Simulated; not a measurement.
Y₅Si₃:
```cif
data_Si6Y10
_chemical_formula_sum 'Y10 Si6'
_space_group_name_H-M_alt 'P63/mcm'
_space_group_IT_number 193
_space_group_name_Hall '-P 6c 2'
_cell_length_a 8.37338
_cell_length_b 8.37338
_cell_length_c 6.28838
_cell_angle_alpha 90.000
_cell_angle_beta 90.000
_cell_angle_gamma 120.000
loop_
_atom_site_label
_atom_site_type_symbol
_atom_site_symmetry_multiplicity
_atom_site_Wyckoff_symbol
_atom_site_fract_x
_atom_site_fract_y
_atom_site_fract_z
_atom_site_occupancy
Y1 Y 6 g 0.24342 0.24342 0.75000 1
Y2 Y 4 d 0.33333 0.66667 0.00000 1
Si1 Si 6 g 0.39482 0.39482 0.25000 1
```

Relaxed at zero pressure with PBEsol (plane waves, PAW).

**Question.** The volume is lowered by 3 % and shape and atoms relax at that volume. What pressure results, and how do the axes share the change?

**Answer.** 2.5 GPa; a -0.8 %, b -0.8 %, c -1.4 %; the energy rises by 5 meV/atom.

**Question.** Give the new structure.

**Answer.** 
Space group P6₃/mcm (No. 193); a = 8.304 Å, b = 8.304 Å, c = 6.202 Å, α = 90.00°, β = 90.00°, γ = 120.00°

```json
[
 {"atom": "Y", "site": "6g", "symmetry": "m2m", "x": "0.2428", "y": "0.2428", "z": "0.7500"},
 {"atom": "Y", "site": "4d", "symmetry": "3.2", "x": "0.3333", "y": "0.6667", "z": "0.0000"},
 {"atom": "Si", "site": "6g", "symmetry": "m2m", "x": "0.3952", "y": "0.3952", "z": "0.2500"}
]
```

The phase is kept; no other phase was compared at this pressure.

Space group P6_3/mcm. The workflow started from a Materials Project entry (that database holds measured and hypothetical structures alike); the Crystallography Open Database copy checked does not list it. Whether it is the stable phase at ambient conditions was not checked. Symmetry was held in the PBEsol relaxation; whether a distortion lowers the energy is not shown. The run is not spin-polarised.

Potentials: the later of the program's two PAW sets.
